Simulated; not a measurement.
With PBEsol in a plane-wave PAW code, SiRu in the CsCl type structure (Pm-3m) relaxes to a = 2.909 Å. Against the elements it lies at -0.72 eV/atom, with no fitted shifts.

Electronic character: metallic (no gap). Gap from PBEsol with spin–orbit coupling: none (metallic).

The bulk modulus is 277 GPa.

The workflow started from a Materials Project entry (that database holds measured and hypothetical structures alike); the Crystallography Open Database copy checked does not list it. Its standing as an ambient phase is unchecked. Symmetry was held in the PBEsol relaxation; whether a distortion lowers the energy is not shown. No spin polarisation was allowed. The references are the lowest solids computed at this level, not always the standard phases. Scalar-relativistic: spin–orbit coupling is off unless named, which matters more the heavier the elements.

Potentials: the later of the program's two PAW sets.
